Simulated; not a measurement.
### Question
Name crystals whose computed values (r²SCAN (plane waves, PAW)) fall in these windows: Θ_D (K) 450 to 610; B₀ by P(V) fit (GPa) 350 to 460.

### Answer


```tsv
crystal	Θ_D (K)	B₀ by P(V) fit (GPa)
WN, P-6m2 (W on 1a, N on 1f)	509	399
```
Others may fit too.

Standing as an ambient phase not checked: WN, P-6m2 (W on 1a, N on 1f). The cell was relaxed under the symmetry of its start. Rows with no word on spin ran without spin polarisation. Scalar-relativistic: spin–orbit coupling is off unless named, which matters more the heavier the elements.

Potentials: the later of the program's two PAW sets.
